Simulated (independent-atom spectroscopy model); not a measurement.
# GdBi₂IO₄: calculated X-ray and electron spectroscopy data

Density 8.619 g/cm³ (from a cell in the Crystallography Open Database); formula mass 766 g/mol; mass fractions Gd 20.5 %, Bi 54.6 %, I 16.6 %, O 8.4 %.

**Electron mean free paths.** Calculated: TPP-2M for λ, Dirac partial waves of free atoms for elastic scattering, and the effective attenuation length L = λ(1 − 0.738 ω), ω being the single-scattering albedo. The TPP-2M gap parameter is set to 0, which shortens the paths if the solid is an insulator. Both formulas are extrapolated above 2 keV.

TPP-2M valence count per formula unit: 50; free-electron plasmon energy 21.6 eV.

```
energy (eV)  inelastic λ (nm)  elastic (nm)  transport (nm)  albedo  attenuation length (nm)
        300             0.778         0.517            2.15   0.266                    0.626
        700              1.37         0.829            3.66   0.272                     1.09
        988              1.76         0.997            4.96   0.262                     1.42
       1000              1.77          1.00            5.01   0.261                     1.43
       1400              2.29          1.20            7.08   0.244                     1.88
       8000              9.37          3.26            66.2   0.124                     8.51
       9060              10.4          3.52            78.9   0.117                     9.51
      10000              11.3          3.73            90.6   0.111                     10.4
```

**Photoelectron survey.** Simulated survey. Each area is atoms × Dirac-Hartree-Slater cross section × dipole angular factor (unpolarised light) × TPP-2M mean free path, with flat transmission and tabulated elemental binding energies, so there are no chemical shifts. The TPP-2M gap parameter is set to 0, which shortens the paths if the solid is an insulator. At this photon energy non-dipole terms are ignored and TPP-2M is extrapolated. Listed are full shells bound by more than 14 eV, with kinetic energy above 150 eV and area above 1 % of the strongest (a doublet is listed only if both partners pass the cuts on binding and kinetic energy, and then whole if its stronger partner passes 1 %); Auger lines and the 2s levels of N, O and F are left out, and shallow levels are bands in real solids.

Conditions: photon energy 2984.3 eV, 90° between source and analyser.

| binding energy (eV) | assignment | relative intensity |
| --- | --- | --- |
| 20.0 | Gd 5p | 2.8 |
| 23.8 | Bi 5d5/2 | 9.7 |
| 26.9 | Bi 5d3/2 | 7.2 |
| 36.0 | Gd 5s | 1.1 |
| 48.9 | I 4d5/2 | 3.7 |
| 50.6 | I 4d3/2 | 2.7 |
| 92.6 | Bi 5p3/2 | 10.3 |
| 119.0 | Bi 5p1/2 | 4.8 |
| 123.0 | I 4p | 9.7 |
| 142.6 | Gd 4d | 19.9 |
| 157.0 | Bi 4f7/2 | 29.4 |
| 159.3 | Bi 5s | 4.4 |
| 162.3 | Bi 4f5/2 | 23.5 |
| 186.0 | I 4s | 3.3 |
| 271.0 | Gd 4p3/2 | 12.1 |
| 286.0 | Gd 4p1/2 | 6.1 |
| 378.6 | Gd 4s | 5.3 |
| 440.1 | Bi 4d5/2 | 67.7 |
| 464.0 | Bi 4d3/2 | 48.2 |
| 532.0 | O 1s | 17.6 |
| 619.3 | I 3d5/2 | 22.1 |
| 630.8 | I 3d3/2 | 15.6 |
| 678.8 | Bi 4p3/2 | 42.8 |
| 805.2 | Bi 4p1/2 | 17.7 |
| 875.0 | I 3p3/2 | 26.1 |
| 931.0 | I 3p1/2 | 13.3 |
| 939.0 | Bi 4s | 14.1 |
| 1072.0 | I 3s | 10.7 |
| 1189.6 | Gd 3d5/2 | 50.0 |
| 1221.9 | Gd 3d3/2 | 35.2 |
| 1544.0 | Gd 3p3/2 | 32.1 |
| 1688.0 | Gd 3p1/2 | 14.4 |
| 1881.0 | Gd 3s | 9.8 |
| 2580.0 | Bi 3d5/2 | 100.0 |
| 2688.0 | Bi 3d3/2 | 55.8 |

**Photon attenuation.** Computed as the mass-weighted sum of elemental attenuation coefficients from the Elam tables.

```
hν (keV)  μ/ρ (cm²/g)  half-value layer (mm)  photo (%)  coherent (%)  incoherent (%)
    7.33        299.7                0.00268       98.3           1.7             0.0
   8.048        258.7                0.00311       98.1           1.9             0.0
    31.3        19.41                 0.0414       94.2           5.3             0.5
      40        13.26                 0.0607       93.8           5.5             0.8
      80        3.115                  0.258       88.8           7.8             3.4
   122.1        2.480                  0.324       91.1           4.7             4.2
     150        1.489                  0.540       87.8           5.5             6.8
     174        1.039                  0.774       84.6           6.0             9.4
     300       0.3149                   2.55       65.9           7.4            26.8
     511       0.1332                   6.04       41.3           6.4            52.3
```
